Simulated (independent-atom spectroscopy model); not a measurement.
# Rb₃AsI₆: ion backscattering

Material: Rb₃AsI₆, density 3.547 g/cm³ (from a DFT-relaxed cell). Simulated ion backscattering from a thin film (Rutherford cross sections with L'Ecuyer screening, mean atomic weights, no energy loss or resonances); ideal resolution, and atoms about as light as the ion give no peak.

Conditions: 0.3 MeV ¹H ions, scattering angle 150°.

| energy (keV) | assignment | relative intensity | kinematic factor | cross section (b/sr) |
| --- | --- | --- | --- | --- |
| 285.3 | As | 6.6 | 0.9511 | 17.7 |
| 287.1 | Rb | 24.7 | 0.9570 | 22.2 |
| 291.2 | I | 100.0 | 0.9708 | 44.9 |
